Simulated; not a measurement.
Crystals of one structure type (rock salt), relaxed and computed with an electronic-structure code at the r²SCAN level (PAW).

| crystal | a (Å) | gap (eV) | ΔH_f (eV/atom) |
|---|---|---|---|
| TiN | 4.233 | none | -1.93 |
| YN | ___ | ___ | ___ |
| ZrN | 4.586 | none | -1.93 |
| LaN | 5.305 | 0.20 | -1.51 |

### Question
Complete the blanks.

### Answer

- YN, a (Å): 4.896
- YN, gap (eV): 0.58
- YN, ΔH_f (eV/atom): -1.97

Standing as an ambient phase not checked: LaN, rock salt. All cells were relaxed under the symmetry of their starts (and spin orders); stability against distortions was not tested throughout. Rows with no word on spin ran without spin polarisation. Spin–orbit coupling is left out wherever it is not named.

Potentials: the earlier of the program's two PAW sets. The files were generated under PBE; for other functionals the program regenerates the frozen cores, and for LDA and PBEsol the local potential too.

Formation energies count from the lowest solids of the elements computed at the same level, not from gases.
